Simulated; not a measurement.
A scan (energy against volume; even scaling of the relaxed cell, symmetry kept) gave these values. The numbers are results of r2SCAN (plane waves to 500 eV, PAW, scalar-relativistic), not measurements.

* **Bulk modulus at fixed cell shape B₀ (third-order Birch-Murnaghan fit)**: 68.7 GPa
* **Pressure derivative B₀′ (fit)**: 4.9
* **Equilibrium volume of the fit**: 21.52 Å³/atom

Problem. Of these crystals, all scanned alike, which one is it?
A) SiS₂ (SiS2 type, space group Ibam)
B) Al₂Cu (Al2Cu type, space group I4/mcm)
C) GaAgS₂ (chalcopyrite)
D) NiSi (MnP type, space group Pnma)

Solution. C, GaAgS₂ (chalcopyrite). The others have, for the bulk modulus at fixed cell shape: Al2Cu 114 GPa, SiS2 17.4 GPa, NiSi 181 GPa

Al2Cu is run without spin polarisation. All were relaxed with their symmetry unable to fall. NiSi is run without spin polarisation. With the shape held, the modulus is that of even scaling; a crystal free to change shape is softer.

(A scan under strain: stresses follow from slopes of the energy per volume, elastic moduli from its curvatures.)
